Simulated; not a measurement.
The cell whose phonons are given is a generated cell of SiNi: the first start was made by placing the elements on the sites of a structure type, and the end was not matched to a known phase here, so it may be hypothetical. Known forms of SiNi include space group No. 62.

Phonons of a relaxed structure of SiNi by density-functional perturbation theory (low response-accuracy setting, no LO–TO term) at Γ and zone-boundary points with q components 0 or ½ of the primitive reciprocal vectors. Calculation: PBE (plane waves to 420 eV, PAW, scalar-relativistic). Γ-centred k-mesh 18×18×18, Fermi–Dirac smearing 0.05 eV. The values are rounded to 5 cm⁻¹; in metals and narrow-gap cells they move by 10 % and more with mesh and smearing.

```
SiNi
1.0
    0.00000     2.37013     2.37013
    2.37013     0.00000     2.37013
    2.37013     2.37013     0.00000
Si Ni
1 1
Direct
  0.00000   0.00000   0.00000
  0.50000   0.50000   0.50000
```

Space group Fm-3m (No. 225), rock salt type.

**Question.** Is this structure dynamically stable at those wavevectors?

**Answer.** It is dynamically unstable: imaginary modes at X (½, ½, 0) (315i cm⁻¹).

**Question.** Give the phonon wavenumbers.

**Answer.** 
| q | wavenumbers (cm⁻¹; i marks imaginary) |
|---|---|
| Γ | 0 (×3), 215 (×3) |
| L (½, 0, 0) | 115, 120 (×2), 260 (×2), 270 |
| X (½, ½, 0) | 315i, 140i (×2), 235 (×2), 280 |

**Question.** The atoms are displaced along the most unstable mode at X (½, ½, 0) (largest move 0.15 Å) and cell and atoms are relaxed. What results?

**Answer.** The pattern moves Si by 1.00, Ni by 0.59 (largest amplitude of each element, relative to the largest of all) and lowers the symmetry to P4/nmm (No. 129) in a cell of 4 atoms. On relaxation it does not go back: it reaches P4/nmm (No. 129), 0.47 eV/atom below the parent; volume -11.9 %.

```cif
data_Ni2Si2
_chemical_formula_sum 'Si2 Ni2'
_space_group_name_H-M_alt 'P4/nmm :1'
_space_group_IT_number 129
_space_group_name_Hall 'P 4ab 2ab -1ab'
_cell_length_a 3.15842
_cell_length_b 3.15842
_cell_length_c 4.70527
_cell_angle_alpha 90.000
_cell_angle_beta 90.000
_cell_angle_gamma 90.000
loop_
_space_group_symop_operation_xyz
  'x, y, z'
  '-y+1/2, x+1/2, z'
  '-x, -y, z'
  'y+1/2, -x+1/2, z'
  'x+1/2, -y+1/2, -z'
  '-y, -x, -z'
  '-x+1/2, y+1/2, -z'
  'y, x, -z'
  '-x+1/2, -y+1/2, -z'
  'y, -x, -z'
  'x+1/2, y+1/2, -z'
  '-y, x, -z'
  '-x, y, z'
  'y+1/2, x+1/2, z'
  'x, -y, z'
  '-y+1/2, -x+1/2, z'
loop_
_atom_site_label
_atom_site_type_symbol
_atom_site_symmetry_multiplicity
_atom_site_Wyckoff_symbol
_atom_site_fract_x
_atom_site_fract_y
_atom_site_fract_z
_atom_site_occupancy
Si1 Si 2 c 0.00000 0.50000 0.34363 1
Ni1 Ni 2 c 0.50000 0.00000 0.15744 1
```

No spin polarisation in the result. A magnetic state may lie lower.
